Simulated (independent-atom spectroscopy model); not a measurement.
X-ray reflectivity of InP / La₂O₃ / MoSe₂ / SrTiO₃

Calculated: specular X-ray reflectivity by Parratt recursion with Névot-Croce roughness and Henke factors; no beam divergence or background; θ is the grazing angle of incidence, not 2θ. Photon energy 8047.8 eV; layers from the top.

```
 layer  density (g/cm³)  thickness (nm)  roughness of its top (nm)
   InP             4.46            31.9                       0.61
 La₂O₃             6.29            2.16                       0.54
 MoSe₂             6.79            3.18                       0.13
SrTiO₃             5.12       substrate                       0.96
```

(θ (°), log₁₀ R): (0.080, -0.02), (0.110, -0.03), (0.140, -0.04), (0.170, -0.05), (0.200, -0.07), (0.230, -0.10), (0.260, -0.15), (0.290, -0.37), (0.320, -0.66), (0.350, -1.23), (0.380, -1.41), (0.410, -1.28), (0.440, -1.97), (0.470, -2.04), (0.500, -1.73), (0.530, -2.09), (0.560, -2.81), (0.590, -2.29), (0.620, -2.28), (0.650, -2.74), (0.680, -2.97), (0.710, -2.72), (0.740, -2.82), (0.770, -3.11), (0.800, -3.13), (0.830, -3.16), (0.860, -3.35), (0.890, -3.35), (0.920, -3.29), (0.950, -3.52), (0.980, -3.89), (1.010, -3.59), (1.040, -3.45), (1.070, -3.74), (1.100, -4.41), (1.130, -3.91), (1.160, -3.67), (1.190, -3.88), (1.220, -4.68), (1.250, -4.36), (1.280, -3.94), (1.310, -4.02), (1.340, -4.62), (1.370, -5.01), (1.400, -4.30), (1.430, -4.20), (1.460, -4.55), (1.490, -5.64), (1.520, -4.79), (1.550, -4.44)

The reflectivity stays below one half from 0.29° on. Away from its ends the grid shows 10 minima deeper than 0.02 in log₁₀ R, and log₁₀ R is -4.4 at 1.55°. Above the critical angle this step would barely resolve the fastest fringes.
